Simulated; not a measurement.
The relaxed structure here is a generated cell of InSb: the first start was made by a random draw of sites in a space group, and the end was not matched to a known phase here, so it may be hypothetical. Known forms of InSb include space group No. 216.

The end point of a relaxation of InSb. Space group R-3m (No. 166). Method: r2SCAN (plane waves to 500 eV, PAW, scalar-relativistic).

Space group R-3m, hexagonal axes (No. 166); a = b = 10.3625 Å, c = 6.2645 Å, α = β = 90.00°, γ = 120.00°

```tsv
atom	site	symmetry	x	y	z
In	9d	.2/m	0.5000	0.5000	0.5000
Sb	9e	.2/m	0.0000	0.5000	0.0000
```
(The calculation used a cell of 6 atoms; values per cell refer to that cell.)

```json
{
  "volume_per_atom": "32.37 Å³",
  "band_gap": "no gap (metallic)",
  "Density of states at the Fermi level": "about 0.63 states/eV/atom (0.05 eV Fermi–Dirac broadening, 9×9×9 k-mesh)",
  "shortest_distances": "In–Sb 3.13 Å",
  "k-mesh": "9×9×9"
}
```

Band energies at high-symmetry points (eV from the Fermi level; labels of this space group; no spin-orbit coupling), from −5 eV up to 3.7 eV:

```tsv
point	energies
Γ	-4.53 -4.53 -4.04 -4.04 -2.88 -2.82 -2.82 -2.68 0.70 0.70 1.44 2.74
L	-4.93 -2.82 -2.38 -1.87 -1.81 -0.75 0.05 0.62 0.82 1.45 1.57 2.17 2.87
T	-1.34 -1.27 -1.27 -0.44 0.38 0.64 0.64 0.99 1.72 2.00 2.00 3.46 3.46
P0	-4.29 -4.29 -2.65 -2.40 -2.40 -1.55 -1.55 -1.53 -0.08 -0.08 0.69 3.59 3.59
P2	-4.29 -4.29 -2.65 -2.40 -2.40 -1.55 -1.55 -1.53 -0.08 -0.08 0.69 3.59 3.59
F	-4.27 -3.72 -3.30 -2.55 -2.02 -0.48 0.49 0.71 1.07 1.22 2.14 2.17 2.21 2.46
```

No spin polarisation in the result.

The run could not lose the symmetry of its start: the end is stationary, and may be a saddle point rather than a minimum.

All atoms sit on sites fixed by symmetry, so only the cell could relax.
